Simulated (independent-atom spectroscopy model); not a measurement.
## InP: core-loss edges

Material: InP, density 4.81 g/cm³ (nominal value). Simulated for a thin specimen: atoms × partial cross section (first Born approximation, Dirac-Hartree-Slater continuum), single scattering, no white lines or giant resonances. The tabulated P 2p energy lies about 5 eV above that of elemental phosphorus, near the values of phosphates. Listed are K, p, d and f edges from 35 to 3200 eV; where a pair is split by more than 0.35 of the window only the lower edge is given, and overlap of windows is ignored.

Input settings:

```yaml
task: "eels"
elements: ["In", "P"]
counts: [1, 1]
density: 4.81   # g/cm^3
beam_energy: 100   # keV
collection_angle: 50   # mrad
window: 100   # eV
```

Conditions: 100 keV beam, collection semi-angle 50 mrad, window 100 eV.

```tsv
edge (eV)	assignment	relative intensity	cross section (b)
74	In N2,3	67.3	69600
135	P L2,3	100.0	103000
444	In M4,5	19.8	20500
665	In M3	1.8	1910
2146	P K	0.11	114
```
